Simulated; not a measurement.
An input:

Input:
```yaml
crystal:
  lattice:
    - [0.0, 3.0385122276, 3.0385122276]
    - [3.0385122276, 0.0, 3.0385122276]
    - [3.0385122276, 3.0385122276, 0.0]
  atoms:
    - { symbol: Cu, position: [0.25, 0.25, 0.25] }
    - { symbol: I, position: [0.0, 0.0, 0.0] }
kpoints:
  mp_grid: { grid: [8, 8, 8] }
basis: { xc_grid: 2 }
hamiltonian:
  xc: pbe
  pseudopotentials: { paw: { folder: ./paw }, kind: paw }
scf:
  occupations: { method: gaussian, width: 0.01 }
relax:
  f_tol: 0.01
  max_steps: 60
  cell: { stress_tol: 0.008 }
output: { eigenvalues: true }
```

How many symmetry operations and irreducible k-points will the run report?

24 operations, 29 of 512 k-points.

With a cutoff of 420 eV, how many plane waves at Γ?

1067.

It took very roughly 13 core-seconds on shared server cores.

Space group F-43m (zinc blende). The PBE relaxation kept the symmetry of its start. The run is not spin-polarised. Spin–orbit coupling is left out wherever it is not named.

Potentials: the earlier of the program's two PAW sets.

The program is a plane-wave DFT code.
